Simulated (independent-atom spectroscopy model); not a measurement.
Model calculation of the angle-resolved photoelectron peak ratio of a uniform film on a substrate, with effective attenuation lengths from TPP-2M inelastic mean free paths (nominal band gaps) corrected for elastic scattering by the single-scattering albedo, Dirac-Hartree-Slater cross sections, magic-angle geometry in the dipole approximation. Angles are from the surface normal. Film B₄C (2.32 g/cm³) on InP (4.81 g/cm³), photon energy 1486.7 eV, peaks B 1s (film) and In 3d5/2 (substrate).

Attenuation lengths: 2.95 nm for the film peak in the film, 2.46 nm for the substrate peak in the film and 1.98 nm in the substrate.

Q: The model is R = R∞·[1 − exp(−d/(L_f cos θ))]/exp(−d/(L_s cos θ)), with L_f and L_s the lengths of the film and substrate peaks in the film, and R∞ = 0.2797 the ratio of the two bulk signals. How thick is the film?

```tsv
emission angle (°)	film/substrate ratio
0	1.75
10	1.81
20	2.03
30	2.52
40	3.54
45	4.51
50	6.15
55	9.20
```

A: d = 5.0 nm. At normal emission 1 − exp(−d/L_f) = 0.816 and exp(−d/L_s) = 0.131, which gives R ≈ 1.75.
